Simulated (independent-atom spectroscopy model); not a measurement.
# X-ray reflectivity of InSb / TiN / VO₂ / SrTiO₃

Calculated: specular X-ray reflectivity by Parratt recursion with Névot-Croce roughness and Henke factors; no beam divergence or background; θ is the grazing angle of incidence, not 2θ. Photon energy 8047.8 eV; layers from the top.

```
 layer  density (g/cm³)  thickness (nm)  roughness of its top (nm)
  InSb             5.68            1.63                       0.19
   TiN             4.73            13.4                       0.54
   VO₂             4.46            6.88                       0.44
SrTiO₃             5.12       substrate                       0.54
```

```csv
θ (°),log₁₀ R
0.09,-0.02
0.13,-0.03
0.17,-0.05
0.21,-0.07
0.25,-0.10
0.29,-0.18
0.33,-0.70
0.37,-1.00
0.41,-1.53
0.45,-1.71
0.49,-1.72
0.53,-1.90
0.57,-2.17
0.61,-2.32
0.65,-2.37
0.69,-2.48
0.73,-2.64
0.77,-2.73
0.81,-2.74
0.85,-2.80
0.89,-2.95
0.93,-3.13
0.97,-3.19
1.01,-3.14
1.05,-3.16
1.09,-3.27
1.13,-3.42
1.17,-3.50
1.21,-3.51
1.25,-3.54
1.29,-3.62
1.33,-3.70
1.37,-3.72
1.41,-3.74
1.45,-3.81
1.49,-3.92
1.53,-4.01
1.57,-4.01
1.61,-3.99
1.65,-4.03
1.69,-4.13
1.73,-4.23
1.77,-4.28
1.81,-4.28
1.85,-4.31
1.89,-4.36
1.93,-4.42
1.97,-4.45
2.01,-4.48
2.05,-4.54
```

The reflectivity stays below one half from 0.33° on. Away from its ends the grid shows 2 minima deeper than 0.02 in log₁₀ R, and log₁₀ R is -4.5 at 2.05°.
